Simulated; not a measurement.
NiPt:
```cif
data_NiPt
_chemical_formula_sum 'Ni1 Pt1'
_space_group_name_H-M_alt 'P 1'
_space_group_IT_number 1
_cell_length_a 2.70993
_cell_length_b 2.70993
_cell_length_c 3.57256
_cell_angle_alpha 90.000
_cell_angle_beta 90.000
_cell_angle_gamma 90.000
loop_
_space_group_symop_operation_xyz
  'x, y, z'
loop_
_atom_site_label
_atom_site_type_symbol
_atom_site_fract_x
_atom_site_fract_y
_atom_site_fract_z
_atom_site_occupancy
Ni1 Ni 0.50000 0.50000 0.50000 1
Pt1 Pt 0.00000 0.00000 0.00000 1
```
The run started spin-polarised and ended ferromagnetic.

Relaxed with r²SCAN.

Problem. Which orbitals make up the states near the Fermi level in r²SCAN in a plane-wave PAW code?

Solution. Within 0.5 eV of the Fermi level: Ni 3d 63 %, Pt 5d 29 %. Projections are on Löwdin-orthogonalised atomic valence shells; empty p or d shells of many metals are not among them.

Problem. Tabulate the density of states.

Solution. States/eV per cell of 2 atoms, in 0.25 eV bins, energy from the Fermi level.

```csv
E (eV),total,Ni 3d,Pt 5d,Pt 6s
-7.85,0.30,0.01,0.04,0.17
-7.60,0.33,0.01,0.05,0.18
-7.35,0.38,0.01,0.07,0.19
-7.10,0.48,0.03,0.13,0.21
-6.85,0.79,0.07,0.35,0.23
-6.60,1.26,0.12,0.68,0.26
-6.35,1.62,0.16,1.00,0.24
-6.10,1.96,0.21,1.34,0.17
-5.85,2.20,0.26,1.51,0.10
-5.60,2.34,0.40,1.61,0.09
-5.35,2.47,0.47,1.76,0.14
-5.10,2.92,0.57,2.11,0.15
-4.85,2.41,0.51,1.75,0.08
-4.60,2.19,0.50,1.55,0.07
-4.35,2.16,0.50,1.48,0.08
-4.10,2.45,0.63,1.63,0.08
-3.85,2.53,0.74,1.59,0.10
-3.60,2.67,1.00,1.48,0.09
-3.35,3.32,1.46,1.65,0.08
-3.10,2.87,1.45,1.19,0.07
-2.85,2.49,1.24,1.05,0.07
-2.60,4.24,2.37,1.61,0.08
-2.35,3.37,2.00,1.16,0.06
-2.10,3.52,2.33,0.98,0.06
-1.85,3.95,2.61,1.11,0.06
-1.60,3.76,2.45,1.11,0.04
-1.35,4.42,3.00,1.22,0.04
-1.10,4.12,2.77,1.19,0.03
-0.85,3.84,2.33,1.36,0.04
-0.60,2.98,1.74,1.11,0.05
-0.35,2.39,1.64,0.59,0.05
-0.10,2.28,1.54,0.54,0.05
0.15,1.65,0.95,0.51,0.05
0.40,2.03,1.11,0.72,0.06
0.65,1.68,0.89,0.56,0.06
0.90,0.91,0.41,0.29,0.06
1.15,0.52,0.17,0.13,0.07
1.40,0.46,0.13,0.09,0.07
1.65,0.43,0.11,0.08,0.07
1.90,0.41,0.09,0.08,0.07
2.15,0.43,0.08,0.08,0.08
2.40,0.52,0.07,0.11,0.12
2.65,0.57,0.06,0.13,0.14
2.90,0.57,0.05,0.12,0.13
3.15,0.53,0.05,0.09,0.11
3.40,0.50,0.04,0.07,0.10
3.65,0.48,0.04,0.06,0.09
3.90,0.45,0.03,0.05,0.08
4.15,0.43,0.03,0.04,0.07
4.40,0.41,0.03,0.04,0.06
4.65,0.39,0.02,0.03,0.06
```

Space group P4/mmm (L1₀ or tetragonal B2). The first step of the workflow began from a Materials Project structure, measured or hypothetical; the Crystallography Open Database copy checked does not list it. With Ni and Pt taken as one species the cell has the higher symmetry I4/mmm, so it may be an ordered model of a mixed-site phase. Whether it is the stable phase at ambient conditions was not checked. Symmetry was held in the r²SCAN relaxation; its stability against distortions is not shown here. Magnetic state: ferromagnetic, chosen from 5 collinear starts compared on coarse meshes (ties went to the first, and starts can fall back to one state), not a proven ground state. Other orbital occupations within this spin state were not tried. For itinerant 3d metals, meta-GGAs of the SCAN family and hybrids are commonly reported to give too large moments. Spin–orbit coupling is left out wherever it is not named.

Potentials: the later of the program's two PAW sets.
